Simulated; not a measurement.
Theory: DFT PBE, scalar-relativistic, plane waves, PAW. All cells share a 420 eV cutoff and Γ-centred k meshes spaced about 0.3 Å⁻¹ or finer (0.25 for metals, 2π included). Collinear spin in cells that started with moments and kept them past the coarse steps, no spin elsewhere.

These are static total energies at zero pressure. All come from trial cells, and lower structures may exist.

Question: Which of these relaxed structures of V2SiS3 is the lowest in energy?
A.

Space group P4mm (No. 99). a = 4.611 Å, b = 4.611 Å, c = 4.588 Å, α = 90.00°, β = 90.00°, γ = 90.00°
| atom | site | symmetry | x | y | z |
| --- | --- | --- | --- | --- | --- |
| V | 2c | 2mm. | 0.5000 | 0.0000 | 0.2621 |
| Si | 1b | 4mm | 0.5000 | 0.5000 | 0.0553 |
| S | 2c | 2mm. | 0.5000 | 0.0000 | 0.7670 |
| S | 1a | 4mm | 0.0000 | 0.0000 | 0.2792 |

B.

Space group P-62m (No. 189). a = 5.728 Å, b = 5.728 Å, c = 3.068 Å, α = 90.00°, β = 90.00°, γ = 120.00°
```json
{"atom": "V", "site": "2c", "symmetry": "-6..", "x": "0.3333", "y": "0.6667", "z": "0.0000"}
{"atom": "Si", "site": "1a", "symmetry": "-62m", "x": "0.0000", "y": "0.0000", "z": "0.0000"}
{"atom": "S", "site": "3g", "symmetry": "m2m", "x": "0.6552", "y": "0.6552", "z": "0.5000"}
```

C.

Space group P4/mmm (No. 123). a = 2.944 Å, b = 2.944 Å, c = 9.596 Å, α = 90.00°, β = 90.00°, γ = 90.00°
| atom | site | symmetry | x | y | z |
| --- | --- | --- | --- | --- | --- |
| V | 2g | 4mm | 0.0000 | 0.0000 | 0.3391 |
| Si | 1a | 4/mmm | 0.0000 | 0.0000 | 0.0000 |
| S | 2h | 4mm | 0.5000 | 0.5000 | 0.2046 |
| S | 1d | 4/mmm | 0.5000 | 0.5000 | 0.5000 |

D.

Space group P4/mmm (No. 123). a = 3.318 Å, b = 3.318 Å, c = 8.565 Å, α = 90.00°, β = 90.00°, γ = 90.00°
```
atom  site  symmetry       x       y       z
   V    2g       4mm  0.0000  0.0000  0.8862
  Si    1d     4/mmm  0.5000  0.5000  0.5000
   S    1b     4/mmm  0.0000  0.0000  0.5000
   S    2h       4mm  0.5000  0.5000  0.2004
```

Answer: D. It has space group P4/mmm (No. 123); the next, B, with V and Si ordered on tungsten carbide sites, space group P-62m (No. 189), lies 26 meV/atom higher. Largest moments: D no spin, B 0.7 μB, A no spin, C no spin. Counting S atoms around Si and V (those within 1.25 times the shortest such distance or 1.15 times the sum of covalent radii; a plus sign parts nearer from farther groups), the lowest has V 4, Si 4+2 and the next has V 6, Si 6.

No Hubbard U is applied to the 3d shell of V. Another magnetic order may lie lower. Trial moments died out on the coarse mesh in P4/mmm and P4mm; another magnetic start might hold. Cells relaxed within their symmetry can be saddle points. Some types were kept out of the candidates beforehand, so the set may lack a known form.

Timing: 8 of the runs behind this (inputs of 6 atoms; 1 unconverged or failed) lasted 49 s to 2 min of wall time each (median 76 s), on one thread of Intel Xeon Platinum 8375C (Ice Lake). Launch command: `dft run input.yaml --threads 1 --pin off --max-ram 2560MiB --backend cpu --events-out ev --progress --plain --runs-dir out`. The hosts were shared, and the program was a development build.
